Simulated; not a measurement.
BeGaH3: balancing the decomposition

Method: DFT PBE, scalar-relativistic, plane waves, PAW. Settings: cutoff 420 eV, Γ-centred meshes spaced at most about 0.3 Å⁻¹, and about 0.25 Å⁻¹ or finer for metals (2π included), Gaussian smearing. No spin polarisation.

Energies over the elements count from the elements' standard structures at the same level (H₂ as a molecule), with no fitted energy shifts.

All energies are static (0 K, no zero-point motion). With hydrogen, zero-point motion can shift formation energies by some tens of meV/atom.

A trial structure of BeGaH3 (reached from: random cell; relaxed: space group I4mm (No. 107), a = 3.861 Å, c = 5.530 Å) has a formation energy of 0.391 eV/atom. At its composition the lowest mixture among the elements and 1 reference phase computed alike (others may be missing) consists of these:

```
      phase             source  ΔE_f (eV/atom)
 Ga (solid)            element          -0.001
   H2 (gas)            element           0.000
BeH2 (Ibam)  Materials Project          -0.053
```

The lowest database cell of Ga (-0.001) lies slightly below the reference, hence the non-zero entry.

Task: Write the balanced decomposition and find its energy per atom, per formula unit and per mole of formula units.

Result: Balancing Be, Ga and H gives 2 BeGaH3 → 2 Ga + H2 + 2 BeH2. The left side holds 10 atoms, and the products take 2/10 (Ga), 2/10 (H2) and 6/10 (BeH2) of them. The mixture therefore lies at 2/10 × (-0.001) + 2/10 × (0.000) + 6/10 × (-0.053) = -0.032 eV/atom. The reaction energy is -0.032 − (0.391) = -0.423 eV/atom. Times 5 atoms that is -2.115 eV per BeGaH3, and times 96.485 it is -204 kJ per mole of BeGaH3. Decomposition is downhill, so the trial structure is unstable against this mixture. Entropy of the gas would favour the products further at finite temperature.
